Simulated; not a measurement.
Problem. MoN in space group P6_3mc (No. 186; Mo on 6c, Mo on 2a, N on 6c, N on 2b) is relaxed with the unnamed program at the PBEsol level (PAW). What lattice parameters of the conventional cell result?

Solution. a = 5.687 Å, c = 5.614 Å.

Problem. Give the free coordinates with the occupied sites.

Solution. In one choice of origin and axes:

| atom | site | symmetry | x | y | z |
|---|---|---|---|---|---|
| Mo | 6c | .m. | 0.5104 | 0.0209 | 0.4925 |
| Mo | 2a | 3m. | 0.0000 | 0.0000 | 0.4857 |
| N | 6c | .m. | 0.1666 | 0.3332 | 0.2471 |
| N | 2b | 3m. | 0.6667 | 0.3333 | 0.2224 |

Problem. Is it a metal or does it have a gap at this level?

Solution. No gap at this level.

The workflow started from a Materials Project entry (that database holds measured and hypothetical structures alike); the Crystallography Open Database files this formula in space group No. 186, but the cells were not matched. Its standing as an ambient phase is unchecked. Symmetry was held in the PBEsol relaxation; its stability against distortions is not shown here. No spin polarisation was allowed. Scalar-relativistic: spin–orbit coupling is off unless named, which matters more the heavier the elements.

Potentials: the later of the program's two PAW sets.
